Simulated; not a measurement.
Sn₂P₂SO₁₂, one structure, two calculations

Cell: a computed structure from the Materials Project (it need not be an observed phase), atoms as given.

```cif
data_Sn2P2SO12
_symmetry_space_group_name_H-M 'Cc'
_symmetry_Int_Tables_number 9
_cell_length_a 15.1961
_cell_length_b 8.7438
_cell_length_c 9.0714
_cell_angle_alpha 90.000
_cell_angle_beta 123.653
_cell_angle_gamma 90.000
loop_
_atom_site_label
_atom_site_type_symbol
_atom_site_symmetry_multiplicity
_atom_site_Wyckoff_symbol
_atom_site_fract_x
_atom_site_fract_y
_atom_site_fract_z
Sn1 Sn 4 a 0.3957 0.2506 0.9377
Sn3 Sn 4 a 0.6022 0.7583 0.0624
P5 P 4 a 0.4988 0.9596 0.2490
P6 P 4 a 0.8550 0.8946 0.2503
S S 4 a 0.1454 0.8966 0.2505
O11 O 4 a 0.4267 0.0584 0.0836
O12 O 4 a 0.5547 0.3233 0.0912
O13 O 4 a 0.8578 0.8722 0.0838
O17 O 4 a 0.5732 0.9431 0.9138
O18 O 4 a 0.4516 0.6789 0.9163
O19 O 4 a 0.1433 0.1249 0.9105
O23 O 4 a 0.4257 0.1411 0.7749
O24 O 4 a 0.8537 0.9317 0.7745
O25 O 4 a 0.2395 0.1745 0.7706
O29 O 4 a 0.5738 0.8585 0.2286
O30 O 4 a 0.1471 0.0624 0.2273
O31 O 4 a 0.7558 0.8199 0.2250
```

One atom of each set is listed; the run and its k-mesh use a cell of 34 atoms with edges of 8.77, 8.77, 9.07 Å.

First run. Computed with an electronic-structure code: DFT, PBE, plane waves and PAW, scalar-relativistic, 420 eV cutoff, Γ-centred 3×3×3 k-points, Fermi–Dirac smearing 0.02 eV.

```json
{"site": "Sn1", "V_zz (10²¹ V/m²)": "14.58", "η": "0.09"}
{"site": "Sn3", "V_zz (10²¹ V/m²)": "-5.38", "η": "0.58"}
{"site": "P5", "V_zz (10²¹ V/m²)": "1.03", "η": "0.28"}
{"site": "P6", "V_zz (10²¹ V/m²)": "1.30", "η": "0.34"}
{"site": "S", "V_zz (10²¹ V/m²)": "1.41", "η": "0.32"}
{"site": "O11", "V_zz (10²¹ V/m²)": "13.21", "η": "0.17"}
{"site": "O12", "V_zz (10²¹ V/m²)": "15.72", "η": "0.12"}
{"site": "O13", "V_zz (10²¹ V/m²)": "13.32", "η": "0.14"}
{"site": "O17", "V_zz (10²¹ V/m²)": "12.83", "η": "0.15"}
{"site": "O18", "V_zz (10²¹ V/m²)": "13.45", "η": "0.16"}
{"site": "O19", "V_zz (10²¹ V/m²)": "15.84", "η": "0.12"}
{"site": "O25", "V_zz (10²¹ V/m²)": "15.78", "η": "0.17"}
{"site": "O29", "V_zz (10²¹ V/m²)": "12.95", "η": "0.24"}
{"site": "O30", "V_zz (10²¹ V/m²)": "15.63", "η": "0.16"}
```

Second run. The same atoms and settings, except that the functional is r2SCAN and the cutoff is 500 eV.

(1) What does the second run give?

Results:

(1) 

| site | V_zz | η | change of V_zz |
| --- | --- | --- | --- |
| Sn1 | 14.67 | 0.09 | +0.09 |
| Sn3 | -5.49 | 0.57 | -0.11 |
| P5 | 0.98 | 0.33 | -0.05 |
| P6 | 1.25 | 0.39 | -0.05 |
| S | 1.38 | 0.36 | -0.03 |
| O11 | 13.16 | 0.17 | -0.05 |
| O12 | 16.05 | 0.12 | +0.33 |
| O13 | 13.27 | 0.13 | -0.05 |
| O17 | 12.77 | 0.14 | -0.06 |
| O18 | 13.40 | 0.15 | -0.05 |
| O19 | 16.18 | 0.12 | +0.34 |
| O25 | 16.15 | 0.16 | +0.37 |
| O29 | 12.95 | 0.24 | 0.00 |
| O30 | 15.99 | 0.15 | +0.36 |

The largest change of V_zz is on O25, from 15.78 to 16.15. In per cent, |V_zz| changes by +1 to +2 on Sn, -5 to -4 on P, -2 on S, 0 to +2 on O (all sites that start above 0.5). The table leaves out 3 of the 17 sites, with |V_zz| up to 13.69; their tensors move by 0.24 at most along any direction. The statements above cover all sites. Isomer shifts (Sn against SnO₂, from the density at the nucleus and a line fitted to measured compounds for each functional; the lines scatter by about 0.1 mm/s, so smaller changes between functionals mean little): Sn1 -0.40 → -0.38 mm/s; Sn3 -0.40 → -0.39 mm/s.

Without spin–orbit coupling (the program notes it for Sn) the gradients can shift by some per cent, and by up to a factor of two, as the program warns.
For the first run: The largest force is 0.7 eV/Å, so the atoms aren't at the calculated equilibrium and relaxing them would move these values.
For the second run: At this cell the principal stresses reach 5 GPa in size with r2SCAN, which can matter for small gradients. The largest force is 0.4 eV/Å, so the atoms aren't at the calculated equilibrium and relaxing them would move these values. With these PAW files V_zz is typically within 2 to 3 % of all-electron values, but misses above 10 % occur on Sn.

Run times: of two timed runs behind this (inputs of 34 atoms), the shorter took 2.9 min of wall time and the longer 5.2 min, on one thread of Arm Neoverse V1. Launch command: `dft run input.yaml --threads 1 --pin off --max-ram 2560MiB --backend cpu --events-out ev --progress --plain --runs-dir out`. The hosts were shared with other jobs. The program was a development build.
